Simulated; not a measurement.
hypothetical GeS2 (2H-MoS2 type, space group P6_3/mmc)

```yaml
crystal:
  lattice:
    - [3.38196, 0.00000, 0.00000]
    - [-1.69098, 2.92886, 0.00000]
    - [0.00000, 0.00000, 10.39043]
  atoms:
    - { symbol: Ge, position: [0.33333, 0.66667, 0.25000] }
    - { symbol: Ge, position: [0.66667, 0.33333, 0.75000] }
    - { symbol: S, position: [0.33333, 0.66667, 0.60324] }
    - { symbol: S, position: [0.66667, 0.33333, 0.10324] }
    - { symbol: S, position: [0.66667, 0.33333, 0.39676] }
    - { symbol: S, position: [0.33333, 0.66667, 0.89676] }
```

The volume is varied about the relaxed value V₀ at fixed cell shape. The atoms relax within the cell's symmetry.

The numbers are results of PBEsol-D3(BJ) (plane waves to 420 eV, PAW, scalar-relativistic), not measurements. k mesh 17×17×5 (Γ-centred), Fermi-Dirac smearing 0.05 eV. E stands for the smeared free energy. Compression counts positive. With the shape held, the modulus is that of even scaling; a crystal free to change shape is softer. GeS2 was placed on the 2H-MoS2 prototype; in this space group it isn't among the measured cells at hand, so it is a hypothetical phase, unless it forms under other conditions. GeS2 was relaxed with its symmetry unable to fall. ΔE is measured from the relaxed starting cell. The last digit holds for this mesh only.

```tsv
V (Å³/atom)	ΔE (meV/atom)
15.438	52.9
15.867	28.3
16.296	11.9
16.725	2.8
17.153	0.0
17.582	2.6
18.011	9.8
18.440	withheld
18.869	36.0
```

Question: Fit a third-order Birch-Murnaghan form (E₀, V₀, B₀, B₀′ free) to the given rows and predict ΔE at V = 18.440.

Answer: Least squares on the 8 given rows: ΔE = E₀ + (9V₀B₀/16)·y²·[2 + (B₀′ − 4)y], y = (V₀/V)^(2/3) − 1, with V₀ = 17.154 Å³/atom, B₀ = 80.75 GPa (160.2 GPa = 1 eV/Å³; the term in eV is multiplied by 1000), B₀′ = 4.74, E₀ = -0.01 meV/atom; root-mean-square residual 0.03 meV/atom. At 18.440 the fit gives 21.1 meV/atom; the calculation gives 21.2 meV/atom, so the interpolation is off by -0.1 (-0.5 %). For the pressure the fit gives -4.9 GPa against the computed -4.9 GPa.

(A scan under strain: stresses follow from slopes of the energy per volume, elastic moduli from its curvatures.)
